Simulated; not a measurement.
Name crystals whose computed values (PBEsol (plane waves, PAW)) fall in these windows: G_Hill (GPa) 49 to 66; HSE06 gap (eV) 2.1 to 2.9; B₀ by P(V) fit (GPa) 130 to 180.



| crystal | G_Hill (GPa) | HSE06 gap (eV) | B₀ by P(V) fit (GPa) |
|---|---|---|---|
| In2O3, bixbyite | 60.0 | 2.59 | 159 |
| In2O3, corundum | 63.1 | 2.73 | 161 |
Others may fit too.

Not the usual ambient phase: In2O3, corundum. All cells were relaxed under the symmetry of their starts (and spin orders); stability against distortions was not tested throughout. Spin–orbit coupling is left out wherever it is not named.

Potentials: the later of the program's two PAW sets.
